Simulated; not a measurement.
NaCrO₂:
```xyz
8
Lattice="5.3719 1.4890 0.0000 -5.3719 1.4890 0.0000 -0.7378 0.0000 4.9836" Properties=species:S:1:pos:R:3 pbc="T T T"
Na     2.5015     1.4890     1.2459
Cr     0.0000     0.0000     0.0000
O     -1.1648     1.4890     0.6563
O     -4.5760     1.4890     1.8355
Na    -3.2393     1.4890     3.7377
Cr    -0.3689     1.4890     2.4918
O      3.8383     1.4890     3.1481
O      0.4270     1.4890     4.3273
```
The run is spin-polarised; directions of the spins, atom by atom: 0 ↑ 0 0 0 ↓ 0 0.

Relaxed with PBEsol. Special points in fractions of this cell's reciprocal vectors: Γ (0.000, 0.000, 0.000); C (0.270, 0.270, 0.000); C2 (-0.270, 0.730, 0.000); Y2 (-0.500, 0.500, 0.000); M2 (-0.500, 0.500, 0.500); D (-0.263, 0.737, 0.500); D2 (0.263, 0.263, 0.500); A (0.000, 0.000, 0.500); L2 (0.000, 0.500, 0.500); V2 (0.000, 0.500, 0.000).

**Question.** List the band energies nearest the valence-band maximum at these points for PBEsol (plane waves, PAW).

**Answer.** In eV from the valence-band maximum; about four levels below and three above (degenerate sets whole), none deeper than 8.9 eV; points with the same levels are listed once.

| k | below | above |
|---|---|---|
| Γ ↑ | -2.40 -0.99 -0.78 -0.34 | 1.72 1.94 2.28 |
| C ↑ | -3.31 -0.74 -0.34 -0.15 | 1.95 2.22 2.28 |
| Y2 ↑ | -2.46 -1.09 -0.77 -0.28 | 1.64 1.94 2.36 |
| M2 ↑ | -2.97 -1.03 -0.44 -0.01 | 1.49 1.84 2.37 |
| D ↑ | -3.49 -0.98 -0.62 -0.35 | 1.70 2.12 2.65 |
| A ↑ | -2.74 -0.94 -0.42 -0.02 | 1.60 1.89 2.38 |
| L2 ↑ | -3.49 -0.99 -0.60 -0.35 | 1.70 2.12 2.66 |
| V2 ↑ | -3.49 -0.75 -0.34 -0.13 | 1.94 2.20 2.34 |

Space group C2/m. The workflow started from a Materials Project entry (that database holds measured and hypothetical structures alike); the Crystallography Open Database copy checked does not list it. Its standing as an ambient phase is unchecked. The cell lies within 0.15 Å of space group R-3m, so the lower symmetry may be a remainder of the relaxation or due to the spin order. The PBEsol relaxation kept the symmetry of its start, as lowered by the spin order; whether a distortion lowers the energy is not shown. Spin order of the final state: antiferromagnetic, chosen from 4 collinear starts compared on coarse meshes (ties went to the first, and starts can fall back to one state), not a proven ground state. No Hubbard U is applied. Point labels and valley counts follow the cell and symmetry of the run, lower than the named group.

Potentials: the later of the program's two PAW sets.
